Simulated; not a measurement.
GeF4:
```xyz
5
Lattice="-2.5847 2.5847 2.5847 2.5847 -2.5847 2.5847 2.5847 2.5847 -2.5847" Properties=species:S:1:pos:R:3 pbc="T T T"
Ge     0.0000     0.0000     0.0000
F      1.6098    -1.6098     1.6098
F      0.9749     0.9749     0.9749
F     -1.6098     1.6098     1.6098
F      1.6098     1.6098    -1.6098
```

Relaxed with LDA. Special points in fractions of this cell's reciprocal vectors: Γ (0.000, 0.000, 0.000); H (0.500, -0.500, 0.500); N (0.000, 0.000, 0.500); P (0.250, 0.250, 0.250).

Task: List the band energies nearest the valence-band maximum at these points for the unnamed program at the LDA level (PAW).

Result: In eV from the valence-band maximum; about four levels below and three above (degenerate sets whole), none deeper than 8.9 eV; … stands for higher levels left out; points with the same levels are listed once.

```csv
k,below,above
Γ,-0.42 -0.42 -0.42 -0.41 -0.41,5.17 11.84 …
H,-1.41 -1.41 -1.41 0.00 0.00 0.00,8.54 10.54 10.54 10.54
N,-0.63 -0.51 -0.50 -0.24,7.08 10.43 11.73
P,-0.94 -0.94 -0.94 -0.57 -0.57 -0.57,7.16 11.35 11.35 11.35
```

Space group I-43m. The workflow started from a Materials Project entry (that database holds measured and hypothetical structures alike); the Crystallography Open Database files this formula in space group No. 217, but the cells were not matched. Whether it is the stable phase at ambient conditions was not checked. Symmetry was held in the LDA relaxation; its stability against distortions is not shown here. A crystal of weakly bound molecules computed without a dispersion correction: the cell and the soft elastic constants depend strongly on that. Scalar-relativistic: spin–orbit coupling is off unless named, which matters more the heavier the elements.

Potentials: the later of the program's two PAW sets.
